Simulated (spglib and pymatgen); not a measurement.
The cell below is in an arbitrary setting: basis, origin, orientation and order of atoms are not standard.

```yaml
crystal:
  lattice:
    - [3.63803, -3.63803, -3.63803]
    - [0.00000, 0.00000, 3.63803]
    - [-3.63803, 0.00000, 0.00000]
  atoms:
    - { symbol: Fe, position: [0.68090, 0.03227, 0.53488] }
    - { symbol: Fe, position: [0.18090, 0.53227, 0.53488] }
    - { symbol: Fe, position: [0.18090, 0.03227, 0.03488] }
    - { symbol: Ga, position: [0.68090, 0.53227, 0.03488] }
```

What is the symmetry of this crystal? Give space group, standard cell and sites.

Cubic, point group m-3m, Pearson symbol cP4, Cu3Au type structure; the primitive cell holds 4 atoms. Sites, in one of the equivalent choices of origin:

Space group Pm-3m (No. 221); a = b = c = 3.6380 Å, α = β = γ = 90.00°

| atom | site | symmetry | x | y | z |
|---|---|---|---|---|---|
| Ga | 1a | m-3m | 0.0000 | 0.0000 | 0.0000 |
| Fe | 3c | 4/mm.m | 0.0000 | 0.5000 | 0.5000 |

Structure: Materials Project mp-19870, relaxed with DFT. Worked out with spglib and pymatgen to 0.01 Å.
